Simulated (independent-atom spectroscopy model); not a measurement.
# X-ray reflectivity of La / AlAs / TiN / CdTe / Si

Model calculation of the specular X-ray reflectivity by Parratt recursion with Névot-Croce roughness and Henke factors; no beam divergence or background; θ is the grazing angle of incidence, not 2θ. Photon energy 17479.3 eV; layers from the top.

| layer | density (g/cm³) | thickness (nm) | roughness of its top (nm) |
| --- | --- | --- | --- |
| La | 5.34 | 14.1 | 0.72 |
| AlAs | 3.57 | 8.28 | 0.99 |
| TiN | 4.67 | 6.95 | 0.99 |
| CdTe | 5.39 | 28.2 | 0.15 |
| Si | 2.33 | substrate | 0.61 |

```
θ (°)  log₁₀ R
 0.06    -0.02
 0.07    -0.02
 0.08    -0.03
 0.09    -0.03
  0.1    -0.04
 0.11    -0.05
 0.12    -0.07
 0.13    -0.14
 0.14    -0.83
 0.15    -0.40
 0.16    -0.52
 0.17    -0.86
 0.18    -1.50
 0.19    -1.69
  0.2    -2.14
 0.21    -1.50
 0.22    -1.98
 0.23    -1.77
 0.24    -1.68
 0.25    -2.35
 0.26    -2.21
 0.27    -2.06
 0.28    -2.69
 0.29    -2.43
  0.3    -2.22
 0.31    -2.76
 0.32    -3.11
 0.33    -2.71
 0.34    -3.33
 0.35    -3.24
 0.36    -2.67
 0.37    -2.86
 0.38    -3.20
 0.39    -2.80
  0.4    -2.83
 0.41    -3.54
 0.42    -3.62
 0.43    -3.31
 0.44    -3.93
 0.45    -3.90
```

The reflectivity stays below one half from 0.14° on. Away from its ends the grid shows 10 minima deeper than 0.02 in log₁₀ R, and log₁₀ R is -3.9 at 0.45°. Above the critical angle this step would barely resolve the fastest fringes.
